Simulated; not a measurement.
Monolayer WP₄Si₂ (MA2Z4 (prismatic core, outer Z over the empty site)-type, P-6m2 in the vacuum cell, 7 atoms) under equal strain ε along x and y, atoms relaxed, PBE in a plane-wave PAW code. Strained cells keep size and symmetry, so buckling is not allowed; words on stability below refer to the unstrained layer.

```
ε (%)  tension xx (N/m)  gap on the k-mesh (eV)
-----  ----------------  ----------------------
-4               -12.33                    0.81
-2                -5.79                    0.65
0                  0.00                    0.52
2                     ?                       ?
4                  9.65                    0.28
```

Q: Fit the shown tensions and predict the withheld one.

A: A parabola gives σ = 0.02 + 274.6ε + (-847)ε² N/m, whose slope estimates C11 + C12. At ε = 0.02 that is 5.17 N/m. The run itself gave 5.14 N/m.

Q: Do the same for the gap, with a straight line.

A: E_g = 0.53 + (-6.54)ε eV gives 0.40 eV. The run gave 0.44 eV.

The layer was typed in or built on a layer type; whether it exists free-standing was not checked. The cell was relaxed with PBE under the symmetry of its start; whether a distortion lowers the energy is not shown. No spin polarisation was allowed. Spin–orbit coupling is left out wherever it is not named.

Potentials: the later of the program's two PAW sets.
